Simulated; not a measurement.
Which starts lead to the lowest GaSn₄S₃ cell?

Method: DFT PBE, scalar-relativistic, plane waves, PAW. Each cell gets a short relaxation within its symmetry: 420 eV, a coarse mesh through Γ, smearing of 0.2 eV, at most 16 steps to 0.08 eV/Å and 0.8 GPa. No spin polarisation. Energies are free energies per atom, good to about 0.1 eV/atom between metallic cells, end volumes are rough, and groups of ends are read at 0.1 Å.

The candidates are structure types from databases with the species swapped, cells proposed by chemical analogy and random cells on Wyckoff sites, with guessed sizes.

```csv
#,made from,sites,V start (Å³/atom)
1,random sites (P6/mmm),"Ga 1b; Sn 3g, 1a; S 3f",28.9
2,random sites (R-3m),"Ga 3a; Sn 9e, 3b; S 9d",29.0
3,SnTe4Pb3 cell (P4/mmm),"Ga 1a; Sn 2g, 1c, 1d; S 2h, 1b",26.7
4,random sites (P6/mmm),"Ga 1a; Sn 3f, 1b; S 3g",26.3
5,TlCu4S3 cell (P4/mmm),"Ga 1b; Sn 4i; S 2h, 1a",22.8
6,proposed by analogy (P4/mmm),"Ga 1c; Sn 2h, 1a, 1b; S 1d, 2g",24.0
7,TaTl3S4 cell (I-43m),Ga 2a; Sn 8c; S 6b,27.3
8,Li3NbS4 cell (P-43m),Ga 1a; Sn 4e; S 3d,33.6
9,proposed by analogy (P4/nmm),"Ga 2c; Sn 2c, 2c, 2c, 2c; S 2c, 2c, 2c",24.0
10,random sites (Pm-3m),"Ga 1b; Sn 3d, 1a; S 3c",26.3
11,random sites (F-43m),"Ga 4b; Sn 16e; S 4d, 4c, 4a",28.3
12,CdHg3Te4 cell (P-43m),Ga 1a; Sn 4e; S 3c,29.4
13,random sites (Pm-3m),"Ga 1a; Sn 1b, 3d; S 3c",31.1
14,random sites (R-3m),"Ga 3b; Sn 9d, 3a; S 9e",29.5
15,Al4Ni3Pt cell (P4/mmm),"Ga 1c; Sn 2g, 2g; S 2h, 1d",23.5
16,random sites (R-3m),"Ga 3a; Sn 9d, 3b; S 9e",26.1
17,random sites (P6/mmm),"Ga 1b; Sn 2c, 2e; S 3f",28.7
18,random sites (P4/mmm),"Ga 1c; Sn 4n; S 2f, 1d",30.6
19,random sites (Im-3m),Ga 2a; Sn 8c; S 6b,28.9
20,proposed by analogy (Pm-3m),"Ga 1a; Sn 3d, 1b; S 3c",24.0
21,random sites (P4/mmm),"Ga 1c; Sn 4n; S 2g, 1b",30.6
22,random sites (P4/mmm),"Ga 1c; Sn 2h, 2e; S 2f, 1b",25.6
23,random sites (Pm-3m),"Ga 1b; Sn 3c, 1a; S 3d",26.1
24,random sites (P4/mmm),"Ga 1b; Sn 4j; S 1c, 2h",29.5
```

Question: Which candidates end lowest after the short relaxation, and how do the others rank?

Answer: The lowest end has space group Pm-3m (No. 221) and 24.0 Å³/atom; candidates 13, 16, 20 and 23 all fall into it. The lowest start before relaxing, candidate 20, is one of them. 3 other ends lie within 0.1 eV/atom of it, so the top isn't resolved yet.

```tsv
#	E start (eV/atom)	E end (eV/atom)	end group	V end (Å³/atom)	finished	same end as
20	0.00	0.00	Pm-3m	24.0	yes	-
23	0.03	0.00	Pm-3m	24.2	yes	20
13	0.23	0.00	Pm-3m	24.2	yes	20
16	0.52	0.00	R-3m	23.8	yes	20
9	0.10	0.05	P4/nmm	26.0	yes	-
6	0.08	0.07	P4/mmm	24.8	yes	-
3	0.10	0.07	P4/mmm	24.8	yes	6
10	0.12	0.10	Pm-3m	24.5	yes	-
15	0.27	0.24	P4/mmm	22.8	yes	-
7	0.78	0.27	Im-3m	22.4	yes	-
19	0.48	0.27	Im-3m	22.6	yes	7
8	0.66	0.30	P-43m	26.7	yes	-
12	0.36	0.33	P-43m	32.9	yes	-
4	0.79	0.34	P6/mmm	23.2	yes	-
5	1.24	0.42	P4/mmm	26.6	yes	-
1	2.29	0.49	P6/mmm	22.5	stopped early	-
14	0.72	0.55	R-3m	23.6	yes	-
2	0.72	0.55	R-3m	23.0	yes	14
22	0.78	0.56	P4/mmm	30.2	yes	-
18	8.99	0.80	P4/mmm	66.9	yes	-
17	4.90	0.83	P6/mmm	66.0	yes	-
24	1.85	0.94	P4/mmm	38.0	yes	-
21	3.14	1.12	P4/mmm	50.4	yes	-
11	5.56	1.35	F-43m	55.7	yes	-
```

Energies count from the lowest end; groups are read at 0.1 Å. Cells stopped early, at the step cap or the time limit, are upper bounds. Ends are matched loosely, so a merged end can be a slightly distorted copy, and ends listed apart can be strained forms of one structure.

Weakly bound directions are ill-defined at this level, which has no dispersion term (P4/nmm), and this can change margins and order among such cells. The runs shown took about 16 CPU minutes on Intel(R) Xeon(R) 6975P-C (Granite Rapids), a shared host. Some candidate types were left out of the draw beforehand, so a known form may be missing.
